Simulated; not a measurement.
MoPd (CsCl type) was relaxed and computed twice (plane waves, PAW), once with PBEsol and once with r²SCAN.

```json
[
 {"": "cell", "run 1": "a = 3.120 Å, b = 3.120 Å, c = 3.120 Å, α = 90.00°, β = 90.00°, γ = 90.00°", "run 2": "a = 3.140 Å, b = 3.140 Å, c = 3.140 Å, α = 90.00°, β = 90.00°, γ = 90.00°"},
 {"": "ΔH_f (eV/atom)", "run 1": "0.46", "run 2": "0.54"},
 {"": "B₀ by P(V) fit (GPa)", "run 1": "239", "run 2": "229"}
]
```

**Question.** Which run used which functional?

**Answer.** Run 1 is PBEsol, run 2 is r²SCAN.

Typed or built starts, not in the databases checked: MoPd, CsCl type. Unstable at this level: MoPd, CsCl type with PBEsol; MoPd, CsCl type with r²SCAN. All cells were relaxed under the symmetry of their starts (and spin orders); stability against distortions was not tested throughout. Named crystals with no word on spin ran without spin polarisation. Scalar-relativistic: spin–orbit coupling is off unless named, which matters more the heavier the elements.

Potentials: the earlier of the program's two PAW sets. The files were generated under PBE; for other functionals the program regenerates the frozen cores, and for LDA and PBEsol the local potential too.

The program is a plane-wave DFT code.

Formation energies count from the lowest solids of the elements computed at the same level, not from gases.
